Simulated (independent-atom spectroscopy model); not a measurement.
Angle-resolved photoemission from 1 nm Nb on Al₂O₃

Simulated: angle-resolved photoelectron peak ratio of a uniform film on a substrate, with effective attenuation lengths from TPP-2M inelastic mean free paths (nominal band gaps) corrected for elastic scattering by the single-scattering albedo, Dirac-Hartree-Slater cross sections, magic-angle geometry in the dipole approximation. Angles are from the surface normal. Film Nb (7.58 g/cm³) on Al₂O₃ (3.95 g/cm³), photon energy 9251.7 eV, peaks Nb 2p3/2 (film) and Al 1s (substrate).

Attenuation lengths: 8.35 nm for the film peak in the film, 9.23 nm for the substrate peak in the film and 12.7 nm in the substrate.

The ratio is R = R∞·[1 − exp(−d/(L_f cos θ))]/exp(−d/(L_s cos θ)), with L_f and L_s the first two lengths and R∞ = 2.511 the ratio of the bulk signals, which holds the third.

| emission angle (°) | film/substrate ratio |
| --- | --- |
| 0 | 0.316 |
| 10 | 0.321 |
| 20 | 0.337 |
| 30 | 0.368 |
| 40 | 0.419 |
| 45 | 0.456 |
| 50 | 0.505 |
| 55 | 0.572 |
